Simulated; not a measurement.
Monolayer Ti$_{2}$CO$_{2}$ (M2XT2 MXene (fcc sites)-type, P-3m1 in the vacuum cell, 5 atoms) is relaxed with the unnamed program at the PBE level (PAW). What in-plane lattice and thickness result?

a = 3.029 Å; 4.43 Å between the outermost nuclei.

Band gap: 0.34 eV (indirect). Valence-band maximum: at Γ. Conduction-band minimum: at M. Ionisation potential (Kohn–Sham): 5.80 eV. Electron affinity (Kohn–Sham): 5.46 eV. Electron effective mass, in the valley at M: 0.41 across the Γ–M line, 4.5 along it (mₑ). Hole effective mass, in the valley at Γ: band 1: 0.17 mₑ; band 2: 0.12 mₑ.

The layer was typed in or built on a layer type; whether it exists free-standing was not checked. Symmetry was held in the PBE relaxation; its stability against distortions is not shown here. The run is not spin-polarised.

Potentials: the later of the program's two PAW sets.
